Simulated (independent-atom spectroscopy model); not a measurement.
## X-ray reflectivity of Nb / Rh / ZrN / GaN

Calculated: specular X-ray reflectivity by Parratt recursion with Névot-Croce roughness and Henke factors; no beam divergence or background; θ is the grazing angle of incidence, not 2θ. Photon energy 8047.8 eV; layers from the top.

```
layer  density (g/cm³)  thickness (nm)  roughness of its top (nm)
   Nb             7.41              14                       0.32
   Rh            11.53            4.52                       0.51
  ZrN             6.62            2.72                       0.63
  GaN             6.15       substrate                       0.71
```

```
θ (°)  log₁₀ R
  0.1    -0.01
 0.15    -0.02
  0.2    -0.03
 0.25    -0.05
  0.3    -0.07
 0.35    -0.13
  0.4    -0.46
 0.45    -1.52
  0.5    -0.79
 0.55    -1.10
  0.6    -2.35
 0.65    -1.90
  0.7    -1.59
 0.75    -1.79
  0.8    -2.47
 0.85    -3.75
  0.9    -2.66
 0.95    -2.54
    1    -2.76
 1.05    -3.05
  1.1    -3.13
 1.15    -3.24
  1.2    -3.62
 1.25    -3.65
  1.3    -3.25
 1.35    -3.15
  1.4    -3.36
 1.45    -4.09
  1.5    -4.43
 1.55    -3.65
  1.6    -3.49
 1.65    -3.67
  1.7    -4.20
 1.75    -4.71
  1.8    -4.26
 1.85    -4.11
  1.9    -4.19
 1.95    -4.35
    2    -4.45
 2.05    -4.56
  2.1    -4.75
 2.15    -4.82
  2.2    -4.65
 2.25    -4.55
  2.3    -4.64
 2.35    -4.94
  2.4    -5.29
 2.45    -5.13
  2.5    -4.92
 2.55    -4.91
  2.6    -5.07
 2.65    -5.35
  2.7    -5.49
 2.75    -5.39
  2.8    -5.33
 2.85    -5.36
  2.9    -5.47
 2.95    -5.59
    3    -5.70
 3.05    -5.77
```

The reflectivity stays below one half from 0.4° on. Away from its ends the grid shows 9 minima deeper than 0.02 in log₁₀ R, and log₁₀ R is -5.8 at 3.05°.
